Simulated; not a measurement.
A: FeS2 (marcasite type, space group Pnnm), a = 4.4388 Å, b = 5.4095 Å, c = 3.3896 Å, α = β = γ = 90.00°
B: ZrSi2 (C49 type, space group Cmcm), a = 3.7044 Å, b = 14.7922 Å, c = 3.6789 Å, α = β = γ = 90.00°
C: InAgTe2 (chalcopyrite), a = 6.5688 Å, b = 6.5688 Å, c = 13.0031 Å, α = 90.00°, β = 90.00°, γ = 90.00°
D: ZrB2 (AlB2 type, space group P6/mmm), a = b = 3.171 Å, c = 3.541 Å, α = β = 90.00°, γ = 120.00°

Scan: energy against volume (even scaling of the relaxed cell, symmetry kept). All come from one method, each on a k mesh of its own. All were relaxed with their symmetry unable to fall. FeS2 is run without spin polarisation. Relaxed FeS2 has the space group of a phase filed in the COD or a table of measured cells, and wasn't matched to it further. Relaxed ZrSi2 has the space group of a phase filed in the COD or a table of measured cells, and wasn't matched to it further. Spin-orbit coupling is left out. ZrB2 is run without spin polarisation. ZrSi2 is run without spin polarisation.

Task: Order them by bulk modulus at fixed cell shape (fitted) (highest first) at the level PBE (plane waves to 420 eV, PAW, scalar-relativistic).

Result: D (239 GPa), A (150 GPa), B (128 GPa), C (36.6 GPa)

(A scan under strain: stresses follow from slopes of the energy per volume, elastic moduli from its curvatures.)
